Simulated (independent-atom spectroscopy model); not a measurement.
X-ray reflectivity of Sc / ZnSe / LiNbO₃ / Si

Calculated: specular X-ray reflectivity by Parratt recursion with Névot-Croce roughness and Henke factors; no beam divergence or background; θ is the grazing angle of incidence, not 2θ. Photon energy 8047.8 eV; layers from the top.

```
 layer  density (g/cm³)  thickness (nm)  roughness of its top (nm)
    Sc             2.85            4.15                       0.24
  ZnSe             4.99            2.49                       0.36
LiNbO₃             4.01            2.05                       0.64
    Si             2.33       substrate                       0.68
```

(θ (°), log₁₀ R): (0.100, -0.02), (0.150, -0.04), (0.200, -0.06), (0.250, -0.40), (0.300, -0.73), (0.350, -1.06), (0.400, -1.43), (0.450, -1.86), (0.500, -2.41), (0.550, -3.24), (0.600, -4.18), (0.650, -3.34), (0.700, -3.05), (0.750, -2.95), (0.800, -2.96), (0.850, -3.04), (0.900, -3.16), (0.950, -3.30), (1.000, -3.43), (1.050, -3.53), (1.100, -3.61), (1.150, -3.66), (1.200, -3.73), (1.250, -3.82), (1.300, -3.95), (1.350, -4.13), (1.400, -4.37), (1.450, -4.70), (1.500, -5.12), (1.550, -5.41), (1.600, -5.26), (1.650, -5.03), (1.700, -4.89), (1.750, -4.82), (1.800, -4.81), (1.850, -4.83), (1.900, -4.86), (1.950, -4.89), (2.000, -4.92), (2.050, -4.93)

The reflectivity stays below one half from 0.25° on. Away from its ends the grid shows 2 minima deeper than 0.02 in log₁₀ R, and log₁₀ R is -4.9 at 2.05°.
